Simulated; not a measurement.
A distorted cell of TaAgO3 (space group R-3c before the distortion, which removes the inversion centres):

```yaml
crystal:
  lattice:
    - [2.70645, 1.56257, 4.57259]
    - [-2.70645, 1.56257, 4.57259]
    - [0.00000, -3.12514, 4.57259]
  atoms:
    - { symbol: Ta, position: [0.50277, 0.50277, 0.50277] }
    - { symbol: Ta, position: [0.99723, 0.99723, 0.99723] }
    - { symbol: O, position: [0.35905, 0.14095, 0.75000] }
    - { symbol: O, position: [0.75000, 0.35905, 0.14095] }
    - { symbol: O, position: [0.14095, 0.75000, 0.35905] }
    - { symbol: O, position: [0.25000, 0.70992, 0.79008] }
    - { symbol: O, position: [0.70992, 0.79008, 0.25000] }
    - { symbol: O, position: [0.79008, 0.25000, 0.70992] }
    - { symbol: Ag, position: [0.75000, 0.75000, 0.75000] }
    - { symbol: Ag, position: [0.25000, 0.25000, 0.25000] }
```

The numbers are results of LDA (plane waves to 420 eV, PAW, scalar-relativistic), not measurements. k mesh 8×8×8 (Γ-centred), Fermi-Dirac smearing 0.05 eV. Compression counts positive. Spin-orbit coupling is left out, though Ta is heavy. TaAgO3 is run without spin polarisation. TaAgO3 was relaxed with its symmetry unable to fall. The relaxation, before the distortion, began in R3c and ended in R-3c.

Q: What forces act on the atoms (eV/Å, Cartesian)?

A: 
| atom | Fx | Fy | Fz |
|---|---|---|---|
| Ta1 | 0.000 | 0.000 | -2.428 |
| Ta2 | 0.000 | 0.000 | 2.428 |
| O3 | -1.757 | 0.000 | 0.000 |
| O4 | 0.879 | -1.522 | 0.000 |
| O5 | 0.879 | 1.522 | 0.000 |
| O6 | 0.334 | -0.579 | 0.000 |
| O7 | -0.669 | 0.000 | 0.000 |
| O8 | 0.334 | 0.579 | 0.000 |
| Ag9 | 0.000 | 0.000 | 0.000 |
| Ag10 | 0.000 | 0.000 | 0.000 |

Q: What is the stress tensor (GPa)?

A: 
```
   1.53     0.00     0.00
   0.00     1.53     0.00
   0.00     0.00     1.28
```
The pressure, a third of the trace, is 1.45 GPa.

(A displaced cell: forces are minus the slopes of the energy, force constants its curvatures, and phonons follow from these.)
